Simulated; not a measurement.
Consider the following.

VBiO$_{4}$:
```yaml
crystal:
  lattice:
    - [-3.65169, 3.65169, 3.22076]
    - [3.65169, -3.65169, 3.22076]
    - [3.65169, 3.65169, -3.22076]
  atoms:
    - { symbol: V, position: [0.25000, 0.75000, 0.50000] }
    - { symbol: V, position: [0.50000, 0.50000, 0.00000] }
    - { symbol: Bi, position: [0.00000, 0.00000, 0.00000] }
    - { symbol: Bi, position: [0.75000, 0.25000, 0.50000] }
    - { symbol: O, position: [0.66910, 0.48804, 0.81894] }
    - { symbol: O, position: [0.23804, 0.91910, 0.31894] }
    - { symbol: O, position: [0.66910, 0.85015, 0.18106] }
    - { symbol: O, position: [0.60015, 0.91910, 0.68106] }
    - { symbol: O, position: [0.08090, 0.39985, 0.31894] }
    - { symbol: O, position: [0.51196, 0.33090, 0.18106] }
    - { symbol: O, position: [0.08090, 0.76196, 0.68106] }
    - { symbol: O, position: [0.14985, 0.33090, 0.81894] }
```

This is the r²SCAN-relaxed structure.

Question: All from r²SCAN (plane waves, PAW), unless another level is named. Give the Bader charges.

Answer: V +2.25, Bi +2.16, O -1.10 e.

Space group I4_1/amd. The first step of the workflow began from a Materials Project structure, measured or hypothetical; the Crystallography Open Database files this formula in space group No. 141, but the cells were not matched. It is not the phase usual at ambient conditions (monoclinic scheelite type). The r²SCAN relaxation kept the symmetry of its start; whether a distortion lowers the energy is not shown. The run is not spin-polarised. No Hubbard U is applied. Scalar-relativistic: spin–orbit coupling is off unless named, which matters more the heavier the elements.

Potentials: the later of the program's two PAW sets.
